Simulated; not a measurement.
SiGe (CsCl type), relaxed with PBEsol (plane waves, PAW): a = b = c = 3.1973 Å, α = β = γ = 90.00°.

```
Item                  Value
--------------------  -----
ΔH_f (eV/atom)         0.41
B₀ by P(V) fit (GPa)   85.1
```

Problem. The same phase is relaxed and computed with r²SCAN in the same code. What are the cell and these values now?

Solution. a = b = c = 3.216 Å, α = β = γ = 90.00°.

- ΔH_f (eV/atom): 0.75
- B₀ by P(V) fit (GPa): 77.0

Constructed cells (a structure type filled with these elements, in neither database checked): SiGe, CsCl type. Unstable at this level: SiGe, CsCl type with PBEsol; SiGe, CsCl type with r²SCAN. All cells were relaxed under the symmetry of their starts (and spin orders); stability against distortions was not tested throughout. Spin–orbit coupling is left out wherever it is not named.

Potentials: the earlier of the program's two PAW sets. The files were generated under PBE; for other functionals the program regenerates the frozen cores, and for LDA and PBEsol the local potential too.

The program is a plane-wave DFT code.

Formation energies count from the lowest solids of the elements computed at the same level, not from gases.
